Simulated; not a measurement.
# AlOs (CsCl type), frozen-phonon scan

AlOs (CsCl type)

```yaml
crystal:
  lattice:
    - [5.94593, 0.00000, 0.00000]
    - [2.97296, 2.97296, 0.00000]
    - [0.00000, 0.00000, 2.97296]
  atoms:
    - { symbol: Al, position: [0.00000, 0.00000, 0.00000] }
    - { symbol: Al, position: [0.50000, 0.00000, 0.00000] }
    - { symbol: Os, position: [0.00000, 0.50000, 0.50000] }
    - { symbol: Os, position: [0.50000, 0.50000, 0.50000] }
```

The atoms are displaced by Q × the pattern below (from a DFPT mode at M = (0.5, 0.5, 0.0), largest move 1; Q in Å), at fixed cell. (q is in reciprocal vectors of the primitive cell; the cell shown is doubled to hold the pattern.)

```
atom      x      y       z
----  -----  -----  ------
Os3   0.000  0.000  -1.000
Os4   0.000  0.000   1.000
```

Atoms not listed stay in place.

All values below come from LDA (plane waves to 420 eV, PAW, scalar-relativistic). k mesh 16×16×16 (Γ-centred), Fermi-Dirac smearing 0.05 eV. Energies are smeared free energies. Stress and pressure are positive under compression. With partly filled bands, energies and forces of such displacements shift with the k mesh and the smearing. AlOs is run without spin polarisation. AlOs was relaxed with its symmetry unable to fall. Spin-orbit coupling is left out, though Os is heavy. This structure of AlOs comes from the Materials Project and wasn't matched to a measured cell, so whether it has been observed is unchecked. The zero of ΔE is the undisplaced structure.

```
Q (Å)   ΔE (meV/cell)  P (GPa)  −dE/dQ from forces (eV/Å)
------  -------------  -------  -------------------------
-0.280           1255      9.0                      7.343
-0.233            926      6.7                      6.729
-0.187            630      4.5                      5.960
-0.140            372      2.6                      5.013
-0.093            170      1.2                      3.572
-0.047             43      0.3                      1.841
0.000               0      0.0                      0.000
0.047              43      0.3                     -1.841
0.093             170      1.2                     -3.572
0.140             372      2.6                     -5.013
0.187             630      4.5                     -5.960
0.233             926      6.7                     -6.729
0.280            1255      9.0                     -7.343
```

Read from the data:

- Energy at Q = 0.280 Å: 1255 meV/cell
- Space group of the distorted cell: P4/nmm (No. 129), lowered from Pm-3m
- Symmetry of the curve: even: the same for both signs
- Shape of the curve: a single well with its minimum at or next to zero displacement
- Harmonic wavenumber from the curvature (finite differences): 169 cm⁻¹
- Wavenumber by perturbation theory (DFPT, on another k mesh): 168 cm⁻¹

The 13 points together took around 6 core-minutes (rough).

(For displaced atoms, the force is minus the slope of the energy, and its curvature is a force constant, which sets phonon frequencies.)
